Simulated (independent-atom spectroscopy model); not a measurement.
## CaSm₂O₄: electron backscattering and penetration

Material: CaSm₂O₄, density 5.539 g/cm³ (from a DFT-relaxed cell). Monte Carlo simulation with 6000 electron tracks, free-atom Dirac elastic cross sections and the Joy-Luo stopping power; no straggling, secondaries or channelling.

Beam tilt 30° from the normal.

| beam (keV) | backscatter coefficient | mean exit energy / beam energy | depth holding 99 % of tracks (nm) | median deposition depth (nm) | radius holding 90 % of exits (nm) |
| --- | --- | --- | --- | --- | --- |
| 3 | 0.38 | 0.71 | 88 | 25 | 46 |
| 7 | 0.40 | 0.73 | 310 | 89 | 170 |
| 30 | 0.42 | 0.74 | 3200 | 910 | 1800 |

Run: 1.4 s of CPU time on 1 thread of Intel(R) Xeon(R) Processor @ 2.60GHz (shared host), peak memory 0.87 GiB.
